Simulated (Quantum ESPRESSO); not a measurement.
```yaml
crystal:
  lattice:
    - [4.31671, 0.00000, 0.00000]
    - [-2.15835, 3.73838, 0.00000]
    - [0.00000, 0.00000, 10.35926]
  atoms:
    - { symbol: K, position: [0.33333, 0.66667, 0.67851] }
    - { symbol: K, position: [0.66667, 0.33333, 0.32149] }
    - { symbol: Na, position: [0.00000, 0.00000, 0.00000] }
    - { symbol: Cl, position: [0.33333, 0.66667, 0.14294] }
    - { symbol: Cl, position: [0.66667, 0.33333, 0.85706] }
    - { symbol: Cl, position: [0.00000, 0.00000, 0.50000] }
```
The cell was made here from a computed Materials Project entry: strained by -2 % along the unique axis and by +1 % across it, atoms relaxed (PBE without dispersion, pw.x of a modified build of Quantum ESPRESSO, symmetry kept). The parent is K2NaCl3 in P-3m1; whether this form has been observed was not checked. Stability against distortions was not tested.

A lattice sum over point charges, one formal value an element (K +1, Na +1, Cl -1), with no Sternheimer factor, costs far less than a self-consistent run. Taken along the main axis of each site's self-consistent tensor, it gives:

```json
[
 {"site": "K (atoms 1, 2)", "V along that axis, point charges (a.u.)": "-0.003"},
 {"site": "Na (atom 3)", "V along that axis, point charges (a.u.)": "0.009"},
 {"site": "Cl1 (atoms 4, 5)", "V along that axis, point charges (a.u.)": "-0.003"},
 {"site": "Cl2 (atom 6)", "V along that axis, point charges (a.u.)": "0.002"}
]
```

Task: How do the values of the PAW reconstruction of the field gradient on a scalar-relativistic PBE ground state (Quantum ESPRESSO, JTH datasets) compare?

Result: 
| site | Vzz, PAW (a.u.) | PAW over point charges |
|---|---|---|
| K | -0.041 | – |
| Na | 0.045 | 5.1 |
| Cl1 | -0.099 | – |
| Cl2 | 0.051 | – |
  Cores are frozen. Against all-electron runs on small test molecules, this scheme's |Vzz| missed by +10 % on K, −3 to −9 % on Cl. Na had no test against all-electron runs.
